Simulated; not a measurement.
The cell whose phonons are given is a generated cell of Si2Mo: the first start was made by placing the elements on the sites of a structure type, and the end was not matched to a known phase here, so it may be hypothetical. Known forms of Si2Mo include space group No. 139.

Phonons of a relaxed structure of Si2Mo by density-functional perturbation theory (low response-accuracy setting, no LO–TO term) at Γ and zone-boundary points with q components 0 or ½ of the primitive reciprocal vectors. Computed with r2SCAN (plane waves to 500 eV, PAW, scalar-relativistic). Γ-centred k-mesh 12×12×18, Fermi–Dirac smearing 0.05 eV. The values are rounded to 5 cm⁻¹; in metals and narrow-gap cells they move by 10 % and more with mesh and smearing.

```
Si2Mo
1.0
    4.33650     0.00000     0.00000
   -2.16825     3.75552     0.00000
    0.00000     0.00000     2.60081
Mo Si
1 2
Direct
  0.00000   0.00000   0.90137
  0.33333   0.66667   0.59058
  0.66667   0.33333   0.59058
```

Space group P6mm (No. 183).

Problem. Are there soft modes? Where, and how strong?

Solution. No instability shows at these points (nothing beyond 15i cm⁻¹, the threshold used here). Other wavevectors were not sampled, so this does not prove stability.

Problem. Give the phonon wavenumbers.

Solution. 
```
q                  wavenumbers (cm⁻¹; i marks imaginary)
-----------  -------------------------------------------
Γ                   0 (×3), 115, 190, 225 (×2), 395 (×2)
M (½, 0, 0)    30, 75, 145 (×2), 180, 185, 270, 375, 390
A (0, 0, ½)   95 (×2), 105, 180, 235 (×2), 275, 365 (×2)
L (½, 0, ½)  140, 150, 195, 210, 225, 240, 280, 360, 380
```

No spin polarisation in the result.
